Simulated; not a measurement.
**CmTe (WC-type structure)**

Method: r²SCAN, scalar-relativistic; collinear spin; PAW, 500 eV, Γ-centred 10×10×8 mesh, 0.05 eV Gaussian smearing. The datasets are the program's generated set soft_2.

```
CELL_PARAMETERS angstrom
4.16452 0.00000 0.00000
-2.08226 3.60658 0.00000
0.00000 0.00000 4.16033
ATOMIC_POSITIONS crystal
Cm 0.00000 0.00000 0.00000
Te 0.66667 0.33333 0.50000
```

This is a trial structure: such lanthanide and actinide compounds mostly take the rock-salt structure.

The geometry is fixed. Moments are started on Cm in several ways. q is the propagation vector of an order in a doubled cell, in units of this cell's reciprocal vectors; doubled cells take an equivalent mesh or are counted from a ferromagnetic run in the same cell, unless said otherwise. Energies count from the first row, the state in which the cell was relaxed.

The starts:
- ferromagnetic
- no spin polarisation
- antiparallel, q = (0, 0, 1/2)
- antiparallel, q = (0, 1/2, 0)
- antiparallel, q = (0, 1/2, 1/2)

**Question.** Which start ends lowest?

**Answer.** Lowest: ferromagnetic.

```json
{"start": "ferromagnetic", "largest typed moment (μB)": "7.94", "ΔE (meV/atom)": "0.0", "gap on the mesh (eV)": "metal", "P (GPa)": "0.1", "final spin moments (μB)": "Cm 7.22"}
{"start": "no spin polarisation", "largest typed moment (μB)": "0.00", "ΔE (meV/atom)": "2741.6", "gap on the mesh (eV)": "metal", "P (GPa)": "1.7", "final spin moments (μB)": "none"}
{"start": "antiparallel, q = (0, 0, 1/2)", "largest typed moment (μB)": "7.00", "ΔE (meV/atom)": "34.6", "gap on the mesh (eV)": "0.21", "P (GPa)": "0.0", "final spin moments (μB)": "Cm 7.14, -7.14"}
{"start": "antiparallel, q = (0, 1/2, 0)", "largest typed moment (μB)": "7.00", "ΔE (meV/atom)": "89.9", "gap on the mesh (eV)": "metal", "P (GPa)": "0.1", "final spin moments (μB)": "Cm 7.01, -7.01"}
{"start": "antiparallel, q = (0, 1/2, 1/2)", "largest typed moment (μB)": "7.00", "ΔE (meV/atom)": "68.8", "gap on the mesh (eV)": "0.18", "P (GPa)": "0.0", "final spin moments (μB)": "Cm 7.03, -7.03"}
```

The program noted a lower state or an instability beside: antiparallel, q = (0, 0, 1/2); antiparallel, q = (0, 1/2, 0); antiparallel, q = (0, 1/2, 1/2). The lower rows of the table may be what it saw.

The atoms aren't at rest in: antiparallel, q = (0, 1/2, 0) (forces up to 0.08 eV/Å), so relaxing would lower that row.

The row without spin polarisation prices the pairing of the open shell's electrons, not a magnetic ordering energy.

Only orders that fit these small cells were tried, so the real crystal's order may be another.

Without a U the 5f levels of Cm lie too near the Fermi level, so their share of the states there, and what hangs on it, is overstated. Scalar-relativistic only: spin–orbit splittings of the heavy atoms' levels are missing. Site moments are of spin, integrated over atomic spheres.

The open shells may stand above their lowest state.

Run times: 7 of the runs behind this (inputs of 2 to 4 atoms) needed 41 s to 3.5 min of wall time each (median 1.8 min), on 2 threads (processor not recorded). Of these: r2SCAN fixed-volume relaxation (2 atoms), 89 s; r2SCAN single point (5 runs, 2 to 4 atoms), 41 s to 3.5 min each. This isn't a like-for-like benchmark. The program was a development build.
